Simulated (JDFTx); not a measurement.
```json
{
 "surface": "RhBi(1 0 -1 0), Bi outermost, slab composition Rh2Bi4",
 "bulk": "RhBi, P6_3/mmc, lattice of mp-1064554 (not re-optimised)",
 "slab": "6 atoms in 5 planes, 1x1, 4.7 Å between the outermost planes",
 "in-plane cell": "4.134 × 5.687 Å, 23.51 Å²",
 "cell_height": "20.8 Å",
 "sampling": "6×4×1 k mesh, Fermi smearing 0.01 Ha, no spin polarisation"
}
```

Whether this polymorph is the ambient one wasn't checked.

Profiles through the double layer of this slab, charged, in linear PCM (GLSSA13), water, 1 M KF; PBE, GBRV ultrasoft potentials, plane waves to 20/100 Ha, a modified build of JDFTx. z is the height above the outermost atoms, φ the plane-averaged electrostatic potential energy of an electron (zero in the bulk liquid), ρ_b the bound charge of solvent and ions, s the cavity shape function (0 in the solid, 1 in the liquid).

```json
[
 {"z (Å)": "0.90", "n (e/Å³)": "0.1028", "s": "0.00", "φ (eV)": "-0.857", "ρ_b (10⁻³ e/Å³)": "0.04"},
 {"z (Å)": "1.36", "n (e/Å³)": "0.0328", "s": "0.03", "φ (eV)": "-0.401", "ρ_b (10⁻³ e/Å³)": "1.45"},
 {"z (Å)": "1.82", "n (e/Å³)": "0.0107", "s": "0.19", "φ (eV)": "-0.061", "ρ_b (10⁻³ e/Å³)": "1.89"},
 {"z (Å)": "2.29", "n (e/Å³)": "0.0035", "s": "0.50", "φ (eV)": "0.019", "ρ_b (10⁻³ e/Å³)": "1.78"},
 {"z (Å)": "2.75", "n (e/Å³)": "0.0012", "s": "0.86", "φ (eV)": "0.019", "ρ_b (10⁻³ e/Å³)": "1.23"},
 {"z (Å)": "3.21", "n (e/Å³)": "0.0004", "s": "0.99", "φ (eV)": "0.016", "ρ_b (10⁻³ e/Å³)": "0.45"},
 {"z (Å)": "3.67", "n (e/Å³)": "0.0001", "s": "1.00", "φ (eV)": "0.014", "ρ_b (10⁻³ e/Å³)": "0.16"},
 {"z (Å)": "4.13", "n (e/Å³)": "0.0000", "s": "1.00", "φ (eV)": "0.012", "ρ_b (10⁻³ e/Å³)": "0.06"},
 {"z (Å)": "4.60", "n (e/Å³)": "0.0000", "s": "1.00", "φ (eV)": "0.011", "ρ_b (10⁻³ e/Å³)": "0.02"},
 {"z (Å)": "5.06", "n (e/Å³)": "0.0000", "s": "1.00", "φ (eV)": "0.009", "ρ_b (10⁻³ e/Å³)": "0.01"},
 {"z (Å)": "5.52", "n (e/Å³)": "0.0000", "s": "1.00", "φ (eV)": "0.008", "ρ_b (10⁻³ e/Å³)": "0.01"},
 {"z (Å)": "5.98", "n (e/Å³)": "0.0000", "s": "1.00", "φ (eV)": "0.007", "ρ_b (10⁻³ e/Å³)": "0.00"},
 {"z (Å)": "6.45", "n (e/Å³)": "0.0000", "s": "1.00", "φ (eV)": "0.006", "ρ_b (10⁻³ e/Å³)": "0.00"},
 {"z (Å)": "6.91", "n (e/Å³)": "0.0000", "s": "1.00", "φ (eV)": "0.005", "ρ_b (10⁻³ e/Å³)": "0.00"},
 {"z (Å)": "7.37", "n (e/Å³)": "0.0000", "s": "1.00", "φ (eV)": "0.004", "ρ_b (10⁻³ e/Å³)": "0.00"},
 {"z (Å)": "7.83", "n (e/Å³)": "0.0000", "s": "1.00", "φ (eV)": "0.004", "ρ_b (10⁻³ e/Å³)": "0.00"}
]
```

Is the electrode positively or negatively charged, and roughly by how much?

Negatively: σ = -5.2 μC/cm² per face. The liquid's bound charge is of the opposite sign overall, and far from the surface φ decays with the screening length (3.0 Å).
